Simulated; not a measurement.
Guessed and relaxed cells of DyTe

Recipe of this trial structure of DyTe: random cell by space group and Wyckoff sites (Fm-3m, No. 225). Lengths were set from tabulated atomic sizes, so they are only a guess.

start.xyz

```xyz
2
Lattice="0.0000 3.3112 3.3112 3.3112 0.0000 3.3112 3.3112 3.3112 0.0000" Properties=species:S:1:pos:R:3 pbc="T T T"
Dy    3.3112    3.3112    3.3112
Te    0.0000    0.0000    0.0000
```

The calculation used DFT PBE, scalar-relativistic, plane waves, PAW, and for the lanthanide a 4f-in-core norm-conserving potential. Cutoff 630 eV, Gaussian smearing, Γ-centred meshes. Cell and atoms relax first on a coarse mesh, the cell is then made exact in the group found at 0.06 to 0.08 Å, and last on a converged mesh; the steps can't lower the symmetry of their start. No spin polarisation.

end.xyz

```xyz
2
Lattice="0.0000 3.0738 3.0738 3.0738 0.0000 3.0738 3.0738 3.0738 0.0000" Properties=species:S:1:pos:R:3 pbc="T T T"
Dy    3.0738    3.0738    3.0738
Te    0.0000    0.0000    0.0000
```

The symmetry stays Fm-3m (No. 225). The end has the rock salt type. The volume per atom shrinks by 20.0 %, from 36.3 to 29.0 Å³. The shortest distance goes from 3.31 Å (Dy–Te) to 3.07 Å (Dy–Te).

```json
{
 "Volume per atom": "29.04 Å³",
 "Density": "8.29 g/cm³",
 "Formation energy": "−1.28 eV/atom",
 "Gap on the 12×12×12 mesh of the 2-atom cell": "0 eV (a metal)"
}
```

The zero of energy is the elements' standard structures at the same level; no fitted shifts are applied.

The last run used Gaussian smearing of 0.10 eV. These runs have no spin–orbit coupling, which can matter for Te. An odd number of valence electrons (the lanthanide is held trivalent, its 4f shell in the core) allows no gap without spin; another valence of the lanthanide, a larger cell or a magnetic state could open one. The reference form of Te is held partly by dispersion forces, which this level lacks. A structure relaxed within its symmetry needn't be a true minimum. Another cell of the same search, in P6_3/mmc, lies 20 meV/atom lower, so this cell isn't the stable form at this level.

The lanthanide is trivalent by construction, without f bands, f moments or other valences. The reference runs of the other elements, and any phases without the lanthanide, used 420 eV, which shifts energies against them by under 10 meV/atom. The lanthanide's reference is the lowest of its hcp, dhcp and fcc cells.

Timing: 3 of the runs behind this (PBE cell relaxation; inputs of 2 to 4 atoms) took 8.2 s to 3.6 min of wall time each, on one thread of Arm Neoverse V2. Launch command: `dft run input.yaml --threads 1 --pin off --max-ram 2816MiB --backend cpu --events-out ev --progress --plain --runs-dir out`. The hosts were shared with other jobs. The program was a development build.
